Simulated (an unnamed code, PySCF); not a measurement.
A design asks for orbital gap 4.8 to 6.2 eV (PBE/def2-TZVPD, PySCF); atomisation energy 590 to 950 kcal/mol (CCSD(T)/CBS(cc-pVTZ,cc-pVQZ) + [CCSDT(Q) - CCSD(T)]/cc-pVDZ + core + X2C, the unnamed code). Which of the computed substances qualify?

This is not unique; one that fits is 

```
substance                orbital gap  atomisation energy                                                                                             conditions
-----------------------  -----------  ------------------  -----------------------------------------------------------------------------------------------------
C2H4O2 (SMILES COC=O)        5.38 eV      787.5 kcal/mol     gas phase, geometry PBE-D3(BJ)/def2-SVP; electronic, to ground-state atoms. No spin-orbit coupling
C2H5NO (SMILES CC(N)=O)      5.10 eV      869.2 kcal/mol     gas phase, geometry PBE-D3(BJ)/def2-SVP; electronic, to ground-state atoms. No spin-orbit coupling
C2H6O (SMILES CCO)           5.84 eV      812.0 kcal/mol  gas phase, geometry B3LYP-D3(BJ)/def2-TZVP; electronic, to ground-state atoms. No spin-orbit coupling
C2H6O (SMILES COC)           5.67 eV      799.5 kcal/mol  gas phase, geometry B3LYP-D3(BJ)/def2-TZVP; electronic, to ground-state atoms. No spin-orbit coupling
H4BNO2 (SMILES NB(O)O)       4.99 eV      791.2 kcal/mol   gas phase, geometry B3LYP-D3(BJ)/def2-SVP; electronic, to ground-state atoms. No spin-orbit coupling
```

Stability and synthesis are not judged here.
